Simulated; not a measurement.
ZnSe (zinc blende, F-43m) at seven volumes, LDA in a plane-wave PAW code, scaled uniformly. One row is withheld.

```tsv
V (Å³/atom)	P (GPa)	gap on the k-mesh (eV)
19.629	8.38	1.65
20.276	5.10	1.51
20.923	2.34	1.37
21.570	0.00	1.25
22.217	?	?
22.864	-3.66	1.01
23.512	-5.08	0.90
```

**Question.** Fit the shown pressures and predict the withheld one.

**Answer.** Third-order Birch–Murnaghan: P = (3/2)B₀(x^(7/2) − x^(5/2))[1 + (3/4)(B′ − 4)(x − 1)] with x = (V₀/V)^(2/3). Least squares on the six rows gives V₀ = 21.570 Å³/atom, B₀ = 71.66 GPa, B′ = 4.55. At V = 22.217, x = 0.9805 and P = -1.98 GPa. The run itself gave -1.98 GPa.

**Question.** Do the same for the gap.

**Answer.** A parabola in y = ln(V/V₀) gives E_g = 1.25 + (-4.1)y + (1)y² eV; at y = 0.0296 that is 1.13 eV. The run gave 1.13 eV.

The cell was relaxed with LDA under the symmetry of its start. Spin–orbit coupling is left out wherever it is not named.

Potentials: the earlier of the program's two PAW sets. The files were generated under PBE; for other functionals the program regenerates the frozen cores, and for LDA and PBEsol the local potential too.
